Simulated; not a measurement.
Ni: computed property card

Ni:
```
Ni
1.0
    2.44759     0.00000     0.00000
   -1.22380     2.11968     0.00000
    0.00000     0.00000     8.01879
Ni
4
Direct
  0.00000   0.00000   0.00000
  0.33333   0.66667   0.25000
  0.00000   0.00000   0.50000
  0.66667   0.33333   0.75000
```
Starting moments (μB, in the order of the atoms Ni Ni Ni Ni): 0.7 0.7 0.7 0.7.

Space group P6_3/mmc (No. 194), dhcp (α-La type); conventional cell a = b = 2.4476 Å, c = 8.0188 Å, α = β = 90.00°, γ = 120.00°.

Method: DFT-PBEsol with PAW potentials. Geometry: relaxed at this level of theory. Other levels are named where they apply.

**Cell and energy**

```yaml
volume_per_atom: 10.40 Å³
density: 9.37 g/cm³
```

**Electronic structure**

```yaml
electronic_character: metallic (no gap)
Density of states at the Fermi level: 1.8 states/eV per atom (mean over ±0.08 eV)
```

**Magnetism**

```yaml
magnetic_order: ferromagnetic
net_moment: 0.63 μB per atom
```

**Mechanics**

```yaml
Bulk modulus (Birch–Murnaghan fit): 228 GPa
Pressure derivative B′: 4.8
```

The start of the workflow was typed in or built on a structure type; the Crystallography Open Database files this formula in space group No. 194, but the cells were not matched. It is not the phase usual at ambient conditions (space group No. 225). The cell was relaxed with PBEsol under the symmetry of its start; whether a distortion lowers the energy is not shown. Magnetic state: ferromagnetic, chosen from 3 collinear starts compared on coarse meshes (ties went to the first, and starts can fall back to one state), not a proven ground state. Axis ratios of metals converge slowly with the k-mesh, so a and c are less sure than the volume.

Potentials: the earlier of the program's two PAW sets. The files were generated under PBE; for other functionals the program regenerates the frozen cores, and for LDA and PBEsol the local potential too.
